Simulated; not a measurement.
A plane-wave DFT run (scalar-relativistic PAW potentials unless the input names others): input and command.

```yaml
crystal:
  lattice:
    - [6.1645404924, 0.0, 0.0]
    - [0.0, 6.1645404924, 0.0]
    - [0.0, 0.0, 6.1645404924]
  atoms:
    - { symbol: Li, position: [0.0, 0.0, 0.0] }
    - { symbol: Sn, position: [0.5, 0.5, 0.5] }
    - { symbol: I, position: [0.0, 0.5, 0.5] }
    - { symbol: I, position: [0.5, 0.0, 0.5] }
    - { symbol: I, position: [0.5, 0.5, 0.0] }
basis:
  ecutwfc: 500
kpoints:
  mp_grid: { grid: [6, 6, 6] }
hamiltonian:
  xc: r2scan
  dispersion: d3bj
scf:
  occupations: { method: gaussian, width: 0.02 }
output:
  forces: true
  eigenvalues: true
  stress: true
```

```bash
dft run input.yaml --threads 1 --pin off --max-ram 2560MiB --backend cpu --events-out ev --progress --plain --runs-dir out
```

Abridged log:
```
Warning: the engine holds no damping parameters fitted to this dispersion correction and functional, so the run takes those fitted to r2scan beside the three-body term, which d3bj leaves out (hamiltonian.dispersion, under Limitations)
Pseudopotentials: kind: paw
Pseudopotential: Li, paw, valence charge 3, recommended cutoff 500 eV (meta_gga)
Pseudopotential: Sn, paw, valence charge 14, recommended cutoff 500 eV (meta_gga)
Pseudopotential: I, paw, valence charge 17, recommended cutoff 500 eV (meta_gga)
Functional definition: r2SCAN
Crystal: 5 atoms, lattice volume = 234.262 Å³
Basis set: ecut = 500 eV, 6031 PW (Γ), exchange–correlation on 180×180×180 points (64 copies of the dense FFT grid, shifted against one another)
Bands: 41, of which v1, the nominal top of the filled ones, is band 34 counted from 1 (33 counted from 0)
Symmetry: 48 space group operations
Space group: Pm-3m (ITA 221), of the structure as read, at distance tolerance 6.2e-5 Å
k-points: 20 of 216
Initial density: superposition of atomic densities (neutral atoms: chi_scale 0, normalization atom), corrected by the library's trained network
Initial wavefunctions: pseudopotential atomic-orbital guess
Functional: x = r2scan, c = r2scan; τ floored in thin density (d = 2e-4 eV/Å³)
SCF iter   1: F=—  HF=-28831.324857 eV  |F-HF|=—  |Δ(HF+E_count)|=         —  Δρ=2.54e-3  dr2=1.49e-2  dr2_τ=1.87e-3  ethr=1.77e-3  ⟨swp⟩=9.8  Hψ=3959  notcnv=0
SCF iter   2: F=—  HF=-28831.342601 eV  |F-HF|=—  |Δ(HF+E_count)|=   1.77e-2  Δρ=1.20e-3  dr2=3.13e-3  dr2_τ=7.51e-5  ethr=2.19e-5  ⟨swp⟩=3.9  Hψ=1933  notcnv=0  defer=36
SCF iter   3: F=—  HF=-28831.343805 eV  |F-HF|=—  |Δ(HF+E_count)|=   1.20e-3  Δρ=4.38e-4  dr2=5.77e-4  dr2_τ=2.11e-5  ethr=4.60e-6  ⟨swp⟩=2.5  Hψ=1582  notcnv=0  defer=36
SCF iter   4: F=—  HF=-28831.344254 eV  |F-HF|=—  |Δ(HF+E_count)|=   4.48e-4  Δρ=1.18e-4  dr2=4.92e-5  dr2_τ=1.71e-6  ethr=8.49e-7  ⟨swp⟩=2.0  Hψ=1565  notcnv=0  defer=36
SCF iter   5: F=—  HF=-28831.344285 eV  |F-HF|=—  |Δ(HF+E_count)|=   3.15e-5  Δρ=3.30e-5  dr2=5.11e-6  dr2_τ=6.62e-8  ethr=7.24e-8  ⟨swp⟩=2.0  Hψ=1535  notcnv=0  defer=36
SCF iter   6: F=—  HF=-28831.344292 eV  |F-HF|=—  |Δ(HF+E_count)|=   6.89e-6  Δρ=7.77e-6  dr2=1.88e-7  dr2_τ=2.50e-9  ethr=7.52e-9  ⟨swp⟩=2.0  Hψ=1501  notcnv=0  defer=36
SCF iter   7: F=-28831.344292 eV  HF=-28831.344292 eV  |F-HF|=9.55e-9  |Δ(HF+E_count)|=   1.98e-7  Δρ=1.43e-6  dr2=7.41e-9  dr2_τ=9.57e-11  ethr=1.47e-10  ⟨swp⟩=12.4  Hψ=4064  notcnv=0
SCF 1 converged in 7 iterations: F = -28831.344292 eV  dr2 = 7.41e-9
SCF converged after 7 iterations
Free energy (F): -28831.344292 eV
Harris-Foulkes:  -28831.344292 eV  (|F-HF|=9.55e-9)
Internal energy: -28831.344292 eV  (E = F + TS)
E sigma→0 (E₀):  -28831.344292 eV
Fermi energy:    4.427936 eV
  E_disp       = -0.686825  (pairwise vdW)
--- Forces (eV/Å), atoms counted from 1 ---
  atom   1  Li     0.00000000     0.00000000     0.00000000
  atom   2  Sn     0.00000000     0.00000000     0.00000000
  atom   3  I      0.00000000     0.00000000     0.00000000
  atom   4  I      0.00000000     0.00000000     0.00000000
  atom   5  I      0.00000000     0.00000000     0.00000000
--- Stress (GPa, compression-positive) ---
       -0.084964       0.000000       0.000000
        0.000000      -0.084964       0.000000
        0.000000       0.000000      -0.084964
  P = ⅓ Tr σ = -0.0850 GPa (-0.850 kbar)
```

Apart from outputs, empty bands and the relaxation, which only the reference makes, the input differs from a reference run on usual settings in hamiltonian.dispersion: not typed → "d3bj". The reference, at the same geometry, ended its own course with pressure 0.09 GPa, largest force 0.000 eV/Å, gap on the mesh 0.33 eV. This run converged in 7 SCF iterations with an energy at zero smearing 137 meV/atom below the reference's (the Hamiltonian itself differs), pressure -0.08 GPa, largest force 0.000 eV/Å, gap on the mesh 0.33 eV.

It took 28 s on 1 thread of Intel(R) Xeon(R) Platinum 8259CL CPU @ 2.50GHz (Skylake/Cascade Lake), with other jobs on the host, peak memory 0.97 GiB.